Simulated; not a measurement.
This cell of TiPbO3 (cubic perovskite) is off equilibrium:

```xyz
5
Lattice="3.9665 0.0000 0.0000 0.0000 3.9665 0.0000 0.0000 0.0000 3.9665" Properties=species:S:1:pos:R:3 pbc="T T T"
Pb     0.0000     0.0000     0.0000
Ti     1.9832     1.9832     1.9832
O     -0.1500     1.9832     1.9832
O      1.9832     1.9832     0.0000
O      1.9832     0.0000     1.9832
```

The numbers are results of PBE (plane waves to 420 eV, PAW, scalar-relativistic), not measurements. k mesh 7×7×7 (Γ-centred), Fermi-Dirac smearing 0.05 eV. E stands for the smeared free energy. Stress and pressure are positive under compression. Spin-orbit coupling is left out, though Pb is heavy. This is a high-temperature form of TiPbO3. TiPbO3 is run without spin polarisation. TiPbO3 was relaxed with its symmetry unable to fall.

Task: What forces act on the atoms (eV/Å, Cartesian)?

Result: 
| atom | Fx | Fy | Fz |
|---|---|---|---|
| Pb1 | -0.098 | 0.000 | 0.000 |
| Ti2 | 0.084 | 0.000 | 0.000 |
| O3 | 1.387 | 0.000 | 0.000 |
| O4 | -0.686 | 0.000 | 0.000 |
| O5 | -0.686 | 0.000 | 0.000 |

Task: What is the stress tensor (GPa)?

Result: 
```
    3.4      0.0      0.0
    0.0      1.1      0.0
    0.0      0.0      1.1
```
The pressure, a third of the trace, is 1.9 GPa.

Task: In it atom 3 sits (-0.150, 0.000, 0.000) Å away from its relaxed site. What is its energy relative to the relaxed cell?

Result: 93 meV/cell.

(A displaced cell: forces are minus the slopes of the energy, force constants its curvatures, and phonons follow from these.)
